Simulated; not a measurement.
Input file for the program:

Input:
```yaml
crystal:
  lattice:
    - [4.6062811112, 0.0, 0.0]
    - [-0.7422017044, 5.7941842135, 0.0]
    - [0.0, 0.0, 39.0]
  periodic: [true, true, false]
  atoms:
    - { symbol: H, position: [0.1412184139, 0.123446345, 0.4180091847] }
    - { symbol: P, position: [0.9596178426, 0.2432934081, 0.4647935909] }
    - { symbol: Pb, position: [0.4867759957, 0.6927518638, 0.4649052622] }
    - { symbol: O, position: [0.8530348734, 0.4301131188, 0.4432655613] }
    - { symbol: O, position: [0.0627771259, 0.0510611664, 0.4387722249] }
    - { symbol: O, position: [0.7322320778, 0.0939489191, 0.4863215102] }
    - { symbol: O, position: [0.2252836707, 0.3391651788, 0.4865372965] }
    - { symbol: H, position: [0.1412184139, 0.623446345, 0.5819908153] }
    - { symbol: P, position: [0.9596178426, 0.7432934081, 0.5352064091] }
    - { symbol: Pb, position: [0.4867759957, 0.1927518638, 0.5350947378] }
    - { symbol: O, position: [0.8530348734, 0.9301131188, 0.5567344387] }
    - { symbol: O, position: [0.0627771259, 0.5510611664, 0.5612277751] }
    - { symbol: O, position: [0.7322320778, 0.5939489191, 0.5136784898] }
    - { symbol: O, position: [0.2252836707, 0.8391651788, 0.5134627035] }
kpoints:
  mp_grid: { grid: [8, 6, 1] }
hamiltonian:
  xc: r2scan
  dispersion: d4
  pseudopotentials: { kind: paw }
scf:
  occupations: { method: gaussian, width: 0.01 }
relax:
  f_tol: 0.002
  max_steps: 80
  cell: { stress_2d_tol: 0.01 }
output:
  eigenvalues: true
```

Output (shortened):

```
Pseudopotential: H, paw, valence charge 1
Pseudopotential: P, paw, valence charge 5
Pseudopotential: Pb, paw, valence charge 14
Pseudopotential: O, paw, valence charge 6
Functional definition: r2SCAN
Crystal: 14 atoms, lattice volume = 1040.896 Å³
Basis set: ecut = 500 eV, 26483 PW (Γ), exchange–correlation on 144×180×1152 points (64 copies of the dense FFT grid, shifted against one another)
Bands: 58, of which v1, the nominal top of the filled ones, is band 44 counted from 1 (43 counted from 0)
Symmetry: 2 space group operations
Space group: Pc (ITA 7), of the structure as read, at distance tolerance 1.0e-4 Å
k-points: 26 of 48 (time reversal used)
SCF 1 converged in 8 iterations: F = -29946.480892 eV  dr2 = 3.97e-8
relax step   1: F+E_penalty+E_count = -29946.48089165 eV  Δ(F+E_penalty+E_count) = +0.000e0 eV  max|allowed force component| = 2.992e-3 eV/Å  Δτ_max = 0.0000 Å  P = +0.020 N/m  Ω = 1040.896 Å³  fix = [c, alpha, beta]  reactions: c +0.000 N/m  (8 SCF iters, …
Crystal: 14 atoms, lattice volume = 1041.328 Å³
Basis set: ecut = 500 eV, 26487 PW (Γ), exchange–correlation on 144×180×1152 points (64 copies of the dense FFT grid, shifted against one another)
SCF 2 converged in 7 iterations: F = -29946.480872 eV  dr2 = 2.45e-10
relax step   2: F+E_penalty+E_count = -29946.48087170 eV  Δ(F+E_penalty+E_count) = +1.996e-5 eV  max|allowed force component| = 2.931e-3 eV/Å  Δτ_max = 0.0010 Å  P = +0.012 N/m  Ω = 1041.328 Å³  energy of the carried Pulay correction = -3.372e-5 eV  fix = [c, …
Crystal: 14 atoms, lattice volume = 1041.885 Å³
Basis set: ecut = 500 eV, 26503 PW (Γ), exchange–correlation on 144×180×1152 points (64 copies of the dense FFT grid, shifted against one another)
SCF 3 converged in 7 iterations: F = -29946.480834 eV  dr2 = 2.72e-10
relax step   3: F+E_penalty+E_count = -29946.48083354 eV  Δ(F+E_penalty+E_count) = +3.816e-5 eV  max|allowed force component| = 3.307e-3 eV/Å  Δτ_max = 0.0010 Å  P = -0.002 N/m  Ω = 1041.885 Å³  energy of the carried Pulay correction = -7.723e-5 eV  fix = [c, …
Crystal: 14 atoms, lattice volume = 1041.904 Å³
SCF 4 converged in 6 iterations: F = -29946.480836 eV  dr2 = 4.21e-10
relax step   4: F+E_penalty+E_count = -29946.48083608 eV  Δ(F+E_penalty+E_count) = -2.543e-6 eV  max|allowed force component| = 1.917e-3 eV/Å  Δτ_max = 0.0005 Å  P = -0.001 N/m  Ω = 1041.904 Å³  energy of the carried Pulay correction = -7.875e-5 eV  fix = [c, …
Crystal: 14 atoms, lattice volume = 1041.904 Å³
SCF 5 converged in 9 iterations: F = -29946.480919 eV  dr2 = 1.26e-13
relax step   5: F+E_penalty+E_count = -29946.48091925 eV  Δ(F+E_penalty+E_count) = -8.317e-5 eV  max|allowed force component| = 1.921e-3 eV/Å  Δτ_max = 0.0000 Å  P = -0.001 N/m  Ω = 1041.904 Å³  fix = [c, alpha, beta]  reactions: c +0.000 N/m  stress off …
SCF converged after 9 iterations
an eigenvalue changed by more than its tolerance at an iteration that met the thresholds in force, so the SCF went on 1 time …
Free energy (F): -29946.480919 eV
Harris-Foulkes:  -29946.480919 eV  (|F-HF|=2.80e-10)
Internal energy: -29946.480919 eV  (E = F + TS)
E sigma→0 (E₀):  -29946.480919 eV
Fermi energy:    -3.526976 eV
--- Per-component energies (eV) ---
  E_band       = -1326.517894
  E_kinetic    = 2182.874708
  E_local      = -211508.206316  (includes V_loc(G=0)·N_el)
  E_nonlocal   = 1146.240757
  E_hartree    = 104532.209549
  E_xc         = -1144.660591
  E_vxc        = -1304.554771  (∫ρ·V_xc dr)
  E_paw        = -23298.153859  (= ΣΔE_a)
  E_vpaw       = -994.618278  (= ΣTr[D̂ρ^β])
  E_aug_tail   = 0.007510  (compensation charges beyond the density's cutoff)
  E_vtau       = 87.319434  (kinetic-family band-sum trace: ∫τ·v_τ [+ j·A + Jᵃ·Aᵃ] dr)
  E_ewald      = 98142.410673
  E_disp       = -0.697144  (pairwise vdW)
  E_core_change = 1.493793  (= ΣΔE_core)
  E_smearing   =  0.000000  (= −TS)
  E_closure    = 0.000000  (closes the sum)
  Σ components = -29946.480919   (vs F -29946.480919, Δ=0.00e0)
--- Forces (eV/Å), atoms counted from 1 ---
  atom   1  H      0.00143510     0.00051046    -0.00024960
  atom   2  P     -0.00029198    -0.00137606    -0.00164308
  atom   3  Pb    -0.00020482    -0.00008129    -0.00072020
  atom   4  O     -0.00088168     0.00015580     0.00063816
  atom   5  O     -0.00187166    -0.00005223     0.00151925
  atom   6  O     -0.00011309    -0.00051382    -0.00038094
  atom   7  O      0.00191957     0.00136519     0.00047134
  atom   8  H      0.00143510     0.00051046     0.00024960
  atom   9  P     -0.00029198    -0.00137606     0.00164308
  atom  10  Pb    -0.00020482    -0.00008129     0.00072020
  atom  11  O     -0.00088168     0.00015580    -0.00063816
  atom  12  O     -0.00187166    -0.00005223    -0.00151925
  atom  13  O     -0.00011309    -0.00051382     0.00038094
  atom  14  O      0.00191957     0.00136519    -0.00047134
  max |Σ_I F_I| component: 1.71e-5 eV/Å
--- 2D stress c σ (N/m, compression-positive) ---
       -0.001641       0.000875       0.000000
        0.000876      -0.000928       0.000000
        0.000000       0.000000       0.000000
  P = ½ c Tr σ = -0.0013 N/m
--- Band table (eV; the first three rows and the last of 26) ---
  k-point 0: bands = ["-27.7990", "-27.6760", "-25.9996", "-25.7965", "-24.8551", "-24.7570", "-24.4079", "-24.4006", "-21.2043", "-21.1868", "-21.1768", "-21.1706", "-21.1312", "-21.1173", "-21.0864", "-21.0863", "-21.0690", "-21.0267", "-15.2990", …
  k-point 1: bands = ["-27.7877", "-27.6810", "-25.9885", "-25.8123", "-24.8555", "-24.7702", "-24.4070", "-24.4013", "-21.2035", "-21.1877", "-21.1782", "-21.1716", "-21.1320", "-21.1206", "-21.0920", "-21.0870", "-21.0563", "-21.0165", "-15.2490", …
  k-point 2: bands = ["-27.7588", "-27.6970", "-25.9562", "-25.8542", "-24.8510", "-24.8014", "-24.4054", "-24.4028", "-21.2004", "-21.1902", "-21.1797", "-21.1751", "-21.1339", "-21.1272", "-21.0953", "-21.0888", "-21.0304", "-21.0048", "-15.1184", …
  k-point 25: bands = ["-27.6859", "-27.6859", "-25.8527", "-25.8527", "-24.9245", "-24.9245", "-24.4211", "-24.4211", "-21.1823", "-21.1823", "-21.1669", "-21.1669", "-21.1297", "-21.1297", "-21.0999", "-21.0999", "-21.0631", "-21.0631", "-14.7521", …
  ° read free of the cell's end (the report's vacuum.weakly_bound_levels)
--- Relaxed structure (4 steps of the walk, 4 accepted, 1 SCFs on fresh bases) ---
  F+E_penalty+E_count = -29946.48091925 eV   max|allowed force component| = 1.921e-3 eV/Å   (the final SCF, on the basis selected at the relaxed cell)
  cell:  # Å, volume = 1041.9044 Å³
    - [4.607638899638008, 0.00032704316607674514, 0.0]
    - [-0.7420090988173851, 5.798035684997845, 0.0]
    - [0.0, 0.0, 39.0]
  atoms:
    - { symbol: H, position: [0.14129764417363086, 0.12353487969672214, 0.4180083258419998] }
    - { symbol: P, position: [0.9596131957956029, 0.2433105398202458, 0.46478220400715875] }
    - { symbol: Pb, position: [0.4867981383035132, 0.6925160322750886, 0.4649235283797181] }
    - { symbol: O, position: [0.8529190389306096, 0.43002591675894103, 0.4432650489491863] }
    - { symbol: O, position: [0.06269971594837224, 0.051168995742718944, 0.4387589579698583] }
    - { symbol: O, position: [0.7323661999507296, 0.09410147731043358, 0.4863195710360906] }
    - { symbol: O, position: [0.22524606689754162, 0.33912215839584975, 0.4865186362911584] }
    - { symbol: H, position: [0.14129764417363083, 0.623534879696722, 0.581991674158] }
    - { symbol: P, position: [0.9596131957956029, 0.7433105398202456, 0.5352177959928411] }
    - { symbol: Pb, position: [0.48679813830351326, 0.19251603227508882, 0.5350764716202818] }
    - { symbol: O, position: [0.8529190389306096, 0.9300259167589412, 0.5567349510508136] }
    - { symbol: O, position: [0.06269971594837226, 0.5511689957427189, 0.5612410420301417] }
    - { symbol: O, position: [0.7323661999507298, 0.5941014773104337, 0.5136804289639094] }
    - { symbol: O, position: [0.22524606689754156, 0.8391221583958496, 0.5134813637088416] }
```

Cost: very roughly 40 core-minutes on shared cores.

The layer was cut from a bulk entry of the Materials Project (measured or hypothetical); whether that bulk phase is the ambient one, and whether the layer has been isolated, was not checked. Symmetry was held in the r²SCAN+D4 relaxation; its stability against distortions is not shown here. Spin–orbit coupling is left out wherever it is not named.

Potentials: the later of the program's two PAW sets.

The program is a plane-wave DFT code.
